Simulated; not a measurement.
The relaxed structure here is a generated cell of TiB2: the first start was made by a random draw of sites in a space group, and the end was not matched to a known phase here, so it may be hypothetical. Known forms of TiB2 include space group No. 191.

One stationary structure of TiB2. Space group P4/mmm (No. 123). Calculation: r2SCAN (plane waves to 500 eV, PAW, scalar-relativistic).

```cif
data_B2Ti
_chemical_formula_sum 'B2 Ti1'
_space_group_name_H-M_alt 'P 1'
_space_group_IT_number 1
_cell_length_a 2.96094
_cell_length_b 2.96094
_cell_length_c 3.46769
_cell_angle_alpha 90.000
_cell_angle_beta 90.000
_cell_angle_gamma 90.000
loop_
_space_group_symop_operation_xyz
  'x, y, z'
loop_
_atom_site_label
_atom_site_type_symbol
_atom_site_fract_x
_atom_site_fract_y
_atom_site_fract_z
_atom_site_occupancy
B1 B 0.00000 0.50000 0.50000 1
B2 B 0.50000 0.00000 0.50000 1
Ti1 Ti 0.00000 0.00000 0.00000 1
```

| Quantity | Value |
|---|---|
| Volume per atom | 10.13 Å³ |
| Band gap | no gap (metallic) |
| Density of states at the Fermi level | about 0.34 states/eV/atom (0.05 eV Fermi–Dirac broadening, 16×16×13 k-mesh) |
| Shortest distances | B–B 2.09 Å; B–Ti 2.28 Å; Ti–Ti 2.96 Å |
| k-mesh | 16×16×13 |

Band energies at high-symmetry points (eV from the Fermi level; labels of this space group; no spin-orbit coupling), from −5 eV up to 2.3 eV:

```
point                       energies
-----  -----------------------------
Γ      -1.68 -1.18 -0.84 -0.08 -0.08
X                   -2.35 -0.54 1.47
M            -4.19 -4.19 -1.58 -1.58
Z             -2.00 -2.00 -1.47 1.99
R                  -2.74 -1.47 -0.10
A        -4.51 -4.20 -0.43 0.70 0.70
```

No spin polarisation in the result.

The run could not lose the symmetry of its start: the end is stationary, and may be a saddle point rather than a minimum.

All atoms sit on sites fixed by symmetry, so only the cell could relax.
